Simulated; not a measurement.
# AcP, relaxed from a CuPt-type start to space group Fm-3m (read at 0.02 Å)

Method: PBEsol, scalar-relativistic; no spin polarisation; PAW, 600 eV, Γ-centred 8×8×8 mesh, 0.05 eV Gaussian smearing. The datasets are the program's generated set soft_2.

```
CELL_PARAMETERS angstrom
2.20106 1.27078 3.58980
-2.20106 1.27078 3.58980
0.00000 -2.54157 3.58980
ATOMIC_POSITIONS crystal
Ac 0.50000 0.50000 0.50000
P 0.00000 0.00000 0.00000
```

This is a trial structure made by placing the elements on a prototype's sites, so it needn't be the stable form.

The cell is relaxed to zero pressure at this level.

The cell has space group Fm-3m (read at 0.01 Å). In it the stress is -0.01, -0.01, 0.06, 0.00, 0.00, 0.00 GPa and the largest force component 0.000 eV/Å. Each change below starts from this cell, without further relaxation. Stress is in GPa, positive in compression, in the order xx, yy, zz, yz, xz, xy; energies are counted from the cell above and are free energies with the smearing's entropy, which match forces and stress in a metal.

What happens when atom 2 (P) is moved by 0.08 Å along z?

The energy changes by 4.7 meV per cell, and the force on it along the shift is -0.140 eV/Å (−F/u = 1.75 eV/Å²). Stress: 0.07, 0.07, 0.00, 0.00, 0.00, 0.00. The gap on the mesh goes from zero (metallic) to 0.15 eV.
```
atom  Fx (eV/Å)     Fy      Fz
 Ac1      0.000  0.000   0.140
  P2      0.000  0.000  -0.140
```
In a harmonic crystal the energy would rise by −½F·u = ½ × 1.75 × 0.08² eV = 5.6 meV, close to the run's value; the rest is anharmonic or numerical.

What stress follows from an engineering strain of 3 % in yz, atoms carried along?

0.60, -0.50, 0.15, -1.66, 0.00, 0.00 GPa; the energy changes by 9.4 meV per cell.
The change of the stress over the strain gives a clamped-atom stiffness of about 55 GPa for this component.
In a harmonic crystal the energy would rise by V(½Cε² − σ₀ε), with σ₀ the stress of the unstrained cell, = 9.4 meV, which matches.

These numbers lack spin–orbit coupling.

Run times: 3 timed runs behind this (PBEsol single point; inputs of 2 atoms) took 3.6 to 7.5 s of wall time each, on 4 threads (processor not recorded). The program was a development build.
